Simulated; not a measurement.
A geometry of CoCl₂ away from equilibrium: step 3 of the relaxation of a relaxed CoCl2 cell with one Co and one Cl atom exchanged in a cell of 6 atoms. All values below come from PBEsol (plane waves to 420 eV, PAW, scalar-relativistic). Γ-centred k-mesh 4×8×2 on the run's cell (coarser than for final values), Fermi–Dirac smearing 0.05 eV. The plane waves were selected for a different cell earlier on the path.

```yaml
crystal:
  lattice:
    - [6.88475, -0.03357, 0.06480]
    - [-1.73572, 3.00636, 0.00000]
    - [0.15576, 0.08993, 16.50702]
  atoms:
    - { symbol: Cl, position: [0.03984, 0.03984, 0.98696] }
    - { symbol: Co, position: [0.49168, 0.99168, 0.00416] }
    - { symbol: Co, position: [0.34486, 0.34486, 0.92941] }
    - { symbol: Cl, position: [0.77390, 0.27390, 0.90933] }
    - { symbol: Cl, position: [0.19881, 0.69881, 0.08890] }
    - { symbol: Cl, position: [0.65090, 0.65090, 0.08124] }
```
Spin-polarised start, with parallel moments on Co.

Give the Cartesian forces on all atoms (eV/Å).


```json
[
 {"atom": "Cl1", "Fx": "1.19", "Fy": "0.69", "Fz": "-1.50"},
 {"atom": "Co2", "Fx": "-0.48", "Fy": "-0.28", "Fz": "0.67"},
 {"atom": "Co3", "Fx": "0.59", "Fy": "0.34", "Fz": "0.61"},
 {"atom": "Cl4", "Fx": "-2.00", "Fy": "-1.15", "Fz": "-0.49"},
 {"atom": "Cl5", "Fx": "0.98", "Fy": "0.57", "Fz": "0.78"},
 {"atom": "Cl6", "Fx": "-0.29", "Fy": "-0.17", "Fz": "-0.08"}
]
```

The path ends in Pm (No. 6). Spin state reached: ferromagnetic (net 1.00 μB/atom), from parallel starting moments; other spin orders were not run from this start. No Hubbard U is applied. Without a van der Waals term the distances between weakly bound units are poorly fixed.

The run could not lose the symmetry of its start.

Of the parent cell (P-3m1 (No. 164)): The relaxation started from an entry of Materials Project.

The runs began from a structure in Materials Project; this end point is another cell, not compared with measured phases.
